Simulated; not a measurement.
Data sheet: Zr2InN (DFT)

Zr2InN:
```yaml
crystal:
  lattice:
    - [3.26133, 0.00000, 0.00000]
    - [-1.63067, 2.82440, 0.00000]
    - [0.00000, 0.00000, 14.79591]
  atoms:
    - { symbol: Zr, position: [0.66667, 0.33333, 0.91622] }
    - { symbol: Zr, position: [0.33333, 0.66667, 0.08378] }
    - { symbol: Zr, position: [0.33333, 0.66667, 0.41622] }
    - { symbol: Zr, position: [0.66667, 0.33333, 0.58378] }
    - { symbol: In, position: [0.66667, 0.33333, 0.25000] }
    - { symbol: In, position: [0.33333, 0.66667, 0.75000] }
    - { symbol: N, position: [0.00000, 0.00000, 0.00000] }
    - { symbol: N, position: [0.00000, 0.00000, 0.50000] }
```

Space group P6_3/mmc (No. 194); conventional cell a = b = 3.261 Å, c = 14.796 Å, α = β = 90.00°, γ = 120.00°.

Method: the unnamed program at the PBEsol level (PAW). Structure relaxed to zero pressure with the same functional. Other levels are named where they apply.

**Cell and energy**

Volume per atom: 17.04 Å³
Density: 7.59 g/cm³
Formation energy from the elements (no fitted shifts): -1.21 eV/atom

**Electronic structure**

* **Electronic character**: metallic (no gap)
* **Density of states at the Fermi level**: 0.40 states/eV per atom (mean over ±0.08 eV)
* **Gap with spin–orbit coupling**: none (metallic)

**Mechanics**

- Bulk modulus (Birch–Murnaghan fit): 143 GPa
- Pressure derivative B′: 4.9
- Elastic constants (relaxed ions, GPa): C11 = 255, C12 = 79.6, C13 = 98.1, C33 = 241, C44 = 93.2
- Mechanical stability: stable (all eigenvalues of C positive)
- Hill bulk and shear moduli: 145 and 86.1 GPa
- Young's modulus: 216 GPa
- Poisson's ratio: 0.25
- Debye temperature from the elastic constants: 433 K

**Phonons**

- Highest zone-centre frequency: 15.79 THz
- Zone-centre stability: no imaginary mode at Γ

The first step of the workflow began from a Materials Project structure, measured or hypothetical; the Crystallography Open Database copy checked does not list it. Whether it is the stable phase at ambient conditions was not checked. The PBEsol relaxation kept the symmetry of its start. No spin polarisation was allowed. As this level gives no gap, shear constants depend on the k-mesh and smearing (Fermi–Dirac, 0.1 eV here). As this level gives no gap, phonon frequencies hold no LO–TO term and depend on the k-mesh and smearing (Fermi–Dirac, 0.1 eV here). The references are the lowest solids computed at this level, not always the standard phases (solids in place of the gases). Spin–orbit coupling is left out wherever it is not named.

Potentials: the later of the program's two PAW sets.
